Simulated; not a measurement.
Ni₂Si (Co2Si type, space group Pnma)

```yaml
crystal:
  lattice:
    - [4.91562, 0.00000, 0.00000]
    - [0.00000, 3.69821, 0.00000]
    - [0.00000, 0.00000, 7.00799]
  atoms:
    - { symbol: Ni, position: [0.54224, 0.25000, 0.79250] }
    - { symbol: Ni, position: [0.04224, 0.25000, 0.70750] }
    - { symbol: Ni, position: [0.45776, 0.75000, 0.20750] }
    - { symbol: Ni, position: [0.95776, 0.75000, 0.29250] }
    - { symbol: Ni, position: [0.17148, 0.25000, 0.06027] }
    - { symbol: Ni, position: [0.67148, 0.25000, 0.43973] }
    - { symbol: Ni, position: [0.82852, 0.75000, 0.93973] }
    - { symbol: Ni, position: [0.32852, 0.75000, 0.56027] }
    - { symbol: Si, position: [0.70828, 0.25000, 0.11341] }
    - { symbol: Si, position: [0.20828, 0.25000, 0.38659] }
    - { symbol: Si, position: [0.29172, 0.75000, 0.88659] }
    - { symbol: Si, position: [0.79172, 0.75000, 0.61341] }
```

The slice is a (100) plane (indices of the conventional cell) through the point (0.042, 0.250, 0.708) (fractional), spanned by u = [010] and v = [001] in vectors of this cell: u (3.70 Å) and v (7.01 Å, at 90° to u). It covers one period; positions are fractions (u, v).

Computed with PBEsol (plane waves to 420 eV, PAW, scalar-relativistic). k mesh 8×10×6. Inside the PAW spheres the values are not all-electron values, and peaks at nuclei hang on which shells count as valence. Ni2Si is run without spin polarisation. Ni2Si was relaxed with its symmetry unable to fall. Relaxed Ni2Si has the space group of a phase filed in the COD or a table of measured cells, and wasn't matched to it further.

Task: Sketch the electron localisation function (ELF) on this plane as a map.

Result: 
```
|xxxxxx221111444455554444111122xxxx|
|xxxx3311112255555555555522111133xx|
|2222110011335555666655553311001122|
|1111001122445555555555554422110011|
|2222222233334444555544443333222222|
|6666554433333344444444333333445566|
|8888776644333333333333333344667788|
|9988887755442222222222224455778888|
|8888998866441100000000114466889988|
|8888999966331100000000113366999988|
|8888999966221111222211112266999988|
|8899998844222233444433222244889999|
|8888886633112244xxxx44221133668888|
|7777775522112233xxxx33221122557777|
|5555554411001122333322110011445555|
|2233333322000011111111000022333333|
|1111112222110000000000001122221111|
|1111000011221100000000112211000011|
|2211110011222211111111222211001111|
|3322110000112222111122221100001122|
|3322110000222222111122222200001122|
|2222110011223322111122332211001122|
|1111000022333322222222333322000011|
|0000001133443333333333334433110000|
|0000113344444444444444444444331100|
|1111223344555555555555555544332211|
|0000112244555555555555555544221100|
|0000000022444455555555554422000000|
|2222110000223344444444332200001122|
|xxxx3311001133333333333311001133xx|
|xxxxxx220011223333333322000022xxxx|
|xxxxxx221111334444444433111122xxxx|
```
Scale: ten equal steps from 0.15 (start of '0') to 0.59 (end of '9'), in the order '0123456789'. Values: electron localisation function (ELF). The map has 17 points along u (two characters each, u = 0 at the left) and 32 along v (v = 0 in the bottom row). Points within 0.5 Å of a nucleus are blanked (x), as the pseudised field means little there.
